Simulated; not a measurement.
Hf₂F₂N:
```
CELL_PARAMETERS angstrom
      3.26581     0.00000     0.00000
     -1.63291     2.82828     0.00000
      0.00000     0.00000    36.00000
ATOMIC_POSITIONS crystal
  F  0.33333 0.66667 0.43097
  Hf 0.66667 0.33333 0.46822
  N  0.00000 0.00000 0.50000
  Hf 0.33333 0.66667 0.53178
  F  0.66667 0.33333 0.56903
```
The layer is periodic in x and y and isolated along z.

In-plane strain on the PBE-relaxed layer, atoms relaxed; plane-wave PAW PBE. Strained cells keep their symmetry and size, so buckling under compression is not allowed; words on stability below refer to the unstrained layer. The -2 / -2 row doesn't continue the trend of the others: its tension is far too small for linear elasticity, and its thickness and work function jump. The layer there seems to have gone over to another state of the same symmetry, so this row shouldn't be used for elastic constants or smooth trends.

| strain x / y (%) | ΔE (meV/atom) | tension xx (N/m) | tension yy (N/m) | thickness (Å) | work function (eV) |
|---|---|---|---|---|---|
| -2 / -2 | 5.4 | -0.72 | -0.72 | 5.16 | 3.36 |
| -1 / 0 | 0.7 | -1.21 | -0.66 | 5.00 | 3.22 |
| 0 / 0 | 0.0 | 0.00 | 0.00 | 4.97 | 3.23 |
| 1 / 0 | 0.7 | 1.15 | 0.71 | 4.95 | 3.24 |
| 2 / 2 | 8.8 | 3.74 | 3.74 | 4.88 | 3.26 |

Space group P-3m1 (M2XT2 MXene (fcc sites)-type). The layer was typed in or built on a layer type; whether it exists free-standing was not checked. The cell was relaxed with PBE under the symmetry of its start; whether a distortion lowers the energy is not shown. The workflow began spin-polarised and lost its moments. Scalar-relativistic: spin–orbit coupling is off unless named, which matters more the heavier the elements.

Potentials: the later of the program's two PAW sets.
